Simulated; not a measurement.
TiPbO3:
```cif
data_O3PbTi
_chemical_formula_sum 'Ti1 Pb1 O3'
_space_group_name_H-M_alt 'P4mm'
_space_group_IT_number 99
_space_group_name_Hall 'P 4 -2'
_cell_length_a 3.83914
_cell_length_b 3.83914
_cell_length_c 4.77892
_cell_angle_alpha 90.000
_cell_angle_beta 90.000
_cell_angle_gamma 90.000
loop_
_atom_site_label
_atom_site_type_symbol
_atom_site_symmetry_multiplicity
_atom_site_Wyckoff_symbol
_atom_site_fract_x
_atom_site_fract_y
_atom_site_fract_z
_atom_site_occupancy
Ti1 Ti 1 b 0.50000 0.50000 0.59785 1
Pb1 Pb 1 a 0.00000 0.00000 0.15667 1
O1 O 2 c 0.00000 0.50000 0.48684 1
O2 O 1 b 0.50000 0.50000 0.96199 1
```

Relaxed with PBE.

Task: Which orbitals make up the states near the band edges in PBE (plane waves, PAW)?

Result: Top 1 eV of the valence band: O 2p 77 %, Pb 6s 14 %. Bottom 1 eV of the conduction band: Ti 3d 81 %, O 2p 9 %, Pb 6p 9 %. Projections are on Löwdin-orthogonalised atomic valence shells; empty p or d shells of many metals are not among them.

Task: Tabulate the density of states.

Result: States/eV per cell of 5 atoms, in 0.25 eV bins, energy from the valence-band maximum.

| E (eV) | total | O 2p | Ti 3d | Pb 6p |
|---|---|---|---|---|
| -7.60 | 0.00 | 0.00 | 0.00 | 0.00 |
| -7.35 | 2.33 | 0.66 | 0.14 | 0.04 |
| -7.10 | 4.94 | 1.35 | 0.19 | 0.06 |
| -6.85 | 0.72 | 0.17 | 0.01 | 0.00 |
| -6.60 | 0.00 | 0.00 | 0.00 | 0.00 |
| -6.35 | 0.00 | 0.00 | 0.00 | 0.00 |
| -6.10 | 0.00 | 0.00 | 0.00 | 0.00 |
| -5.85 | 0.00 | 0.00 | 0.00 | 0.00 |
| -5.60 | 0.00 | 0.00 | 0.00 | 0.00 |
| -5.35 | 0.00 | 0.00 | 0.00 | 0.00 |
| -5.10 | 0.00 | 0.00 | 0.00 | 0.00 |
| -4.85 | 0.00 | 0.00 | 0.00 | 0.00 |
| -4.60 | 2.74 | 1.88 | 0.38 | 0.31 |
| -4.35 | 5.63 | 3.91 | 0.91 | 0.49 |
| -4.10 | 4.34 | 3.08 | 0.73 | 0.36 |
| -3.85 | 4.99 | 3.59 | 0.87 | 0.36 |
| -3.60 | 3.78 | 2.71 | 0.62 | 0.27 |
| -3.35 | 4.06 | 2.87 | 0.76 | 0.23 |
| -3.10 | 3.92 | 2.82 | 0.63 | 0.24 |
| -2.85 | 3.82 | 2.87 | 0.55 | 0.17 |
| -2.60 | 5.97 | 4.73 | 0.71 | 0.19 |
| -2.35 | 5.19 | 4.24 | 0.49 | 0.11 |
| -2.10 | 5.92 | 5.09 | 0.36 | 0.11 |
| -1.85 | 5.16 | 4.51 | 0.27 | 0.10 |
| -1.60 | 3.63 | 3.18 | 0.18 | 0.08 |
| -1.35 | 4.70 | 4.10 | 0.18 | 0.13 |
| -1.10 | 2.90 | 2.24 | 0.13 | 0.13 |
| -0.85 | 3.06 | 2.31 | 0.14 | 0.14 |
| -0.60 | 1.50 | 1.21 | 0.04 | 0.06 |
| -0.35 | 0.57 | 0.44 | 0.01 | 0.02 |
| -0.10 | 0.11 | 0.07 | 0.00 | 0.01 |
| 0.15 | 0.00 | 0.00 | 0.00 | 0.00 |
| 0.40 | 0.00 | 0.00 | 0.00 | 0.00 |
| 0.65 | 0.00 | 0.00 | 0.00 | 0.00 |
| 0.90 | 0.00 | 0.00 | 0.00 | 0.00 |
| 1.15 | 0.00 | 0.00 | 0.00 | 0.00 |
| 1.40 | 0.00 | 0.00 | 0.00 | 0.00 |
| 1.65 | 0.00 | 0.00 | 0.00 | 0.00 |
| 1.90 | 0.03 | 0.00 | 0.03 | 0.00 |
| 2.15 | 0.58 | 0.02 | 0.54 | 0.01 |
| 2.40 | 0.86 | 0.06 | 0.76 | 0.03 |
| 2.65 | 1.35 | 0.13 | 1.11 | 0.09 |
| 2.90 | 4.63 | 0.46 | 3.41 | 0.61 |
| 3.15 | 6.48 | 0.67 | 4.78 | 0.70 |
| 3.40 | 5.27 | 0.79 | 3.75 | 0.50 |
| 3.65 | 3.28 | 0.58 | 2.18 | 0.31 |
| 3.90 | 3.51 | 0.71 | 2.20 | 0.37 |
| 4.15 | 2.21 | 0.38 | 0.86 | 0.68 |
| 4.40 | 2.22 | 0.37 | 0.70 | 0.82 |
| 4.65 | 3.08 | 0.59 | 1.26 | 0.84 |
| 4.90 | 4.56 | 0.97 | 1.90 | 1.19 |
| 5.15 | 2.02 | 0.48 | 0.69 | 0.65 |
| 5.40 | 4.12 | 0.96 | 1.42 | 1.43 |
| 5.65 | 4.19 | 0.98 | 1.29 | 1.60 |
| 5.90 | 3.53 | 0.80 | 1.04 | 1.39 |
| 6.15 | 3.32 | 0.68 | 0.57 | 1.76 |
| 6.40 | 5.86 | 1.38 | 1.28 | 2.98 |
| 6.65 | 2.07 | 0.25 | 0.05 | 1.67 |

Its axis ratio c/a = 1.24 departs by over 6 % from that of the usual cell of this phase: another minimum, or an error of the functional. Symmetry was held in the PBE relaxation; its stability against distortions is not shown here. No spin polarisation was allowed. Spin–orbit coupling is left out wherever it is not named.

Potentials: the later of the program's two PAW sets.
